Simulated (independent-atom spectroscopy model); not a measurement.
Electron backscattering and penetration of V₂Co₂₁B₆

Material: V₂Co₂₁B₆, density 8.266 g/cm³ (from a DFT-relaxed cell). Monte Carlo simulation with 6000 electron tracks, free-atom Dirac elastic cross sections and the Joy-Luo stopping power; no straggling, secondaries or channelling.

Beam tilt 70° from the normal.

```csv
beam (keV),backscatter coefficient,mean exit energy / beam energy,depth holding 99 % of tracks (nm),median deposition depth (nm),radius holding 90 % of exits (nm)
2,0.54,0.75,24,5.0,16
3,0.57,0.76,44,9.4,29
15,0.56,0.81,590,150,370
```

Run: 0.53 s of CPU time on 1 thread of Intel(R) Xeon(R) Processor @ 2.60GHz (shared host), peak memory 0.87 GiB.
